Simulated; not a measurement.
Ti₃AlC:
```
CELL_PARAMETERS angstrom
      4.17865     0.00000     0.00000
      0.00000     4.17865     0.00000
      0.00000     0.00000     4.17865
ATOMIC_POSITIONS crystal
  Ti 0.50000 0.50000 0.00000
  Ti 0.00000 0.50000 0.50000
  Ti 0.50000 0.00000 0.50000
  Al 0.00000 0.00000 0.00000
  C  0.50000 0.50000 0.50000
```

Relaxed with PBE. Special points in fractions of this cell's reciprocal vectors: Γ (0.000, 0.000, 0.000); X (0.000, 0.500, 0.000); M (0.500, 0.500, 0.000); R (0.500, 0.500, 0.500).

List the band energies nearest the Fermi level at these points for DFT-PBE with PAW potentials.

In eV from the Fermi level; about four levels below and three above (degenerate sets whole), none deeper than 8.9 eV; points with the same levels are listed once.

```json
[
 {"k": "Γ", "below": "-1.79 -1.79 -1.50 -1.50 -1.50", "above": "1.35 1.35 1.35"},
 {"k": "X", "below": "-1.52 -1.52 -1.03 -0.57", "above": "0.65 0.67 1.46 1.46"},
 {"k": "M", "below": "-3.24 -2.30 -2.30 -1.59", "above": "0.12 0.12 0.44 0.44"},
 {"k": "R", "below": "-5.15 -1.53 -1.53 -1.53", "above": "0.07 0.07 0.07"}
]
```

Space group Pm-3m (anti-perovskite). The first step of the workflow began from a Materials Project structure, measured or hypothetical; the Crystallography Open Database copy checked does not list it. Whether it is the stable phase at ambient conditions was not checked. The cell was relaxed with PBE under the symmetry of its start; its stability against distortions is not shown here. The run is not spin-polarised.

Potentials: the later of the program's two PAW sets.
